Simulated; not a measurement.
**HgF2 (CdI2-type structure)**

Level of theory: DFT, PBEsol, scalar-relativistic, no spin polarisation; plane waves to 420 eV with PAW datasets, Γ-centred 10×10×6 mesh, 0.05 eV Gaussian smearing; PAW files: the program's generated set soft_2.

```
Hg F
1.0
     3.62834    0.00000    0.00000
    -1.81417    3.14224    0.00000
     0.00000    0.00000    4.31911
Hg F
1 2
Direct
  0.00000 0.00000 0.00000
  0.33333 0.66667 0.22809
  0.66667 0.33333 0.77191
```

The start was a prototype's sites filled with these elements. The Crystallography Open Database lists the compound in space group Fm-3m, so this is a trial structure.

The cell has space group P-3m1 (read at 0.01 Å). In it the stress is 0.00, 0.00, -0.03, 0.00, 0.00, 0.00 GPa and the largest force component 0.000 eV/Å. Each change below starts from this cell, without further relaxation. Stress is in GPa, positive in compression, in the order xx, yy, zz, yz, xz, xy; energies are counted from the cell above.

Problem. One atom was moved along a Cartesian axis, and these forces appeared. Which atom, and about how far?
```
atom  Fx (eV/Å)     Fy      Fz
 Hg1      0.000  0.000   0.181
  F2      0.000  0.000  -0.288
  F3      0.000  0.000   0.108
```

Solution. Atom 2 (F) is moved by 0.08 Å along z; the energy changes by 11.6 meV per cell.

Problem. A single strain component, atoms carried along, gave the stress 0.01, 0.06, -0.02, 0.01, -0.07, -0.28. Which component, and about how large?

Solution. An engineering strain of 2 % in xy; the energy changes by 0.9 meV per cell.

For elements this heavy, spin–orbit coupling would shift levels and gaps; it isn't included here.

Run times: 3 timed runs behind this (PBEsol single point; inputs of 3 atoms) took 6.1 to 14 s of wall time each, on 4 threads (processor not recorded). Launch command: `dft run input.yaml --threads 4 --pin off --max-ram 4096MiB --backend cpu --events-out ev --progress --plain --runs-dir out`. The program was a development build.
